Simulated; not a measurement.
Al2O3:
```yaml
crystal:
  lattice:
    - [5.78594, 0.00000, 0.00000]
    - [-2.89297, 5.01077, 0.00000]
    - [0.00000, 0.00000, 26.00000]
  atoms:
    - { symbol: Al, position: [0.66667, 0.33333, 0.50000] }
    - { symbol: Al, position: [0.33333, 0.66667, 0.50000] }
    - { symbol: O, position: [0.48285, 0.00000, 0.50000] }
    - { symbol: O, position: [0.00000, 0.48285, 0.50000] }
    - { symbol: O, position: [0.51715, 0.51715, 0.50000] }
```
Free-standing layer in the xy plane with vacuum along z and no interaction between images.

Relaxed with r²SCAN+D4. r²SCAN+D4 (plane waves, PAW) gives a gap of 4.29 eV.

### Question
What gap does HSE06 give on the same cell (PAW)?

### Answer
5.13 eV, 0.84 eV more. The hybrid was solved on a coarser mesh and at special points; its gap is the smallest among all of these.

```tsv
k	v1 r²SCAN+D4	c1 r²SCAN+D4	v1 HSE06	c1 HSE06
Γ	0.00	4.29	0.00	5.13
M	-0.56	5.63	(withheld)	(withheld)
K	-0.94	6.23	(withheld)	(withheld)
```

### Question
Top valence (v1) and lowest conduction level (c1) in eV from each method's valence maximum (which need not be a listed point): supply the withheld HSE06 values.

### Answer

- K, v1 HSE06: -0.99
- K, c1 HSE06: 7.07
- M, v1 HSE06: -0.58
- M, c1 HSE06: 6.48

Cost on shared cores: the r²SCAN+D4 run (SCF on a 12×12×1 mesh, then bands and DOS) very roughly 2.8 core-minutes, the HSE06 run (SCF on 6×6×1, then a few points) about 15 core-minutes (a rough figure); the tasks are unlike.

Space group P-62m. The layer was typed in or built on a layer type; whether it exists free-standing was not checked. It is flat by the symmetry kept. Symmetry was held in the r²SCAN+D4 relaxation; its stability against distortions is not shown here.

Potentials: the later of the program's two PAW sets.
